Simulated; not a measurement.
The relaxed structure here is a generated cell of FeNi: the first start was made by placing the elements on the sites of a structure type, and the end was not matched to a known phase here, so it may be hypothetical.

A relaxed cell of FeNi (Fm-3m (No. 225)), relaxed on a k-mesh at least as fine as the one used below. Method: PBEsol (plane waves to 420 eV, PAW, scalar-relativistic). Γ-centred k-mesh 12×12×6 on the run's cell (coarser than for final values), Fermi–Dirac smearing 0.05 eV.

```yaml
crystal:
  lattice:
    - [0.00000, 2.33055, 2.33055]
    - [2.33055, 0.00000, 2.33055]
    - [4.66111, 4.66111, 0.00000]
  atoms:
    - { symbol: Ni, position: [0.00000, 0.00000, 0.00000] }
    - { symbol: Ni, position: [0.00000, 0.00000, 0.50000] }
    - { symbol: Fe, position: [0.50000, 0.50000, 0.25000] }
    - { symbol: Fe, position: [0.50000, 0.50000, 0.75000] }
```
Spin-polarised start, with parallel moments on Fe.

Every atom was then displaced, and the forces became (eV/Å):

```tsv
atom	Fx	Fy	Fz
Ni1	-0.51	-0.01	0.07
Ni2	0.01	-0.30	2.31
Fe3	0.52	0.67	0.50
Fe4	-0.02	-0.36	-2.88
```

**Question.** Which atom was moved farthest relative to the others, and in which direction?

**Answer.** Fe4, by (0.00, 0.04, 0.20) Å (0.21 Å, mean shift removed); the next is Fe3 with 0.13 Å. Its force makes an angle of 177° with its move.

All displacements (Å):

```tsv
atom	ux	uy	uz
Ni1	0.039	-0.041	0.043
Ni2	-0.010	0.043	-0.043
Fe3	-0.046	-0.102	-0.036
Fe4	0.000	0.016	0.258
```

**Question.** Estimate the energy cost of the displacement in the harmonic approximation and compare with the calculation.

**Answer.** For a harmonic well ΔE = −½ Σ F·u = 0.493 eV a cell, or 123 meV/atom. The calculated energy relative to the undisplaced cell is +0.11 eV/atom, so the harmonic estimate holds well.

The undisplaced cell is probably no minimum: from this displacement the run went on to P4/mmm (No. 123), 0.73 eV/atom below it.

Spin state reached: ferromagnetic (net 1.84 μB/atom), from parallel starting moments; other spin orders were not run from this start.
